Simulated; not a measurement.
An input:

Input:
```yaml
crystal:
  lattice:
    - [2.117235798, -8.3652180542, 0.0]
    - [2.117235798, 8.3652180542, 0.0]
    - [0.0, 0.0, 4.0430119031]
  atoms:
    - { symbol: Y, position: [0.4039529723, 0.5960470277, 0.75] }
    - { symbol: Y, position: [0.5960470277, 0.4039529723, 0.25] }
    - { symbol: Sn, position: [0.7568399032, 0.2431600968, 0.75] }
    - { symbol: Sn, position: [0.2431600968, 0.7568399032, 0.25] }
    - { symbol: Ge, position: [0.0496388404, 0.9503611596, 0.75] }
    - { symbol: Ge, position: [0.9503611596, 0.0496388404, 0.25] }
kpoints:
  mp_grid: { grid: [10, 10, 10] }
hamiltonian:
  xc: r2scan
  pseudopotentials: { kind: paw }
scf:
  occupations: { method: gaussian, width: 0.05 }
relax:
  f_tol: 0.01
  max_steps: 60
  cell: { stress_tol: 0.008 }
output: { eigenvalues: true }
```

**Question.** How many symmetry operations and irreducible k-points will the run report?

**Answer.** 8 operations, 186 of 1000 k-points.

**Question.** With a cutoff of 500 eV, how many plane waves at Γ?

**Answer.** 3663.

It took very roughly 29 core-minutes on shared server cores.

Space group Cmcm. The first step of the workflow began from a Materials Project structure, measured or hypothetical; the Crystallography Open Database copy checked does not list it. Its standing as an ambient phase is unchecked. The cell was relaxed with r²SCAN under the symmetry of its start; its stability against distortions is not shown here. No spin polarisation was allowed. Spin–orbit coupling is left out wherever it is not named.

Potentials: the later of the program's two PAW sets.

The program is a plane-wave DFT code.
